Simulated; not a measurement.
MoS2 in space group R3m (No. 160; Mo on 3a, S on 3a, S on 3a) at seven volumes, PBE+D3(BJ) (plane waves, PAW), shape and atoms relaxed at each. One row is withheld.

```
V (Å³/atom)  P (GPa)  gap on the k-mesh (eV)
-----------  -------  ----------------------
15.665             ?                       ?
16.182          3.93                    0.52
16.698          1.65                    0.65
17.215          0.00                    0.79
17.731         -1.17                    0.92
18.248         -1.84                    1.05
18.764         -2.30                    1.17
```

Question: Fit the shown pressures and predict the withheld one.

Answer: P = (3/2)B₀(x^(7/2) − x^(5/2))[1 + (3/4)(B′ − 4)(x − 1)] with x = (V₀/V)^(2/3). Least squares on the six rows gives V₀ = 17.213 Å³/atom, B₀ = 45.7 GPa, B′ = 11.38. At V = 15.665, x = 1.0648 and P = 7.07 GPa. The run itself gave 6.95 GPa.

Question: Do the same for the gap.

Answer: A parabola in y = ln(V/V₀) gives E_g = 0.79 + (4.4)y + (0)y² eV; at y = -0.0942 that is 0.38 eV. The run gave 0.37 eV.

Symmetry was held in the PBE+D3(BJ) relaxation; of distortions, only those at the zone centre were tested. The run is not spin-polarised. Spin–orbit coupling is left out wherever it is not named.

Potentials: the later of the program's two PAW sets.
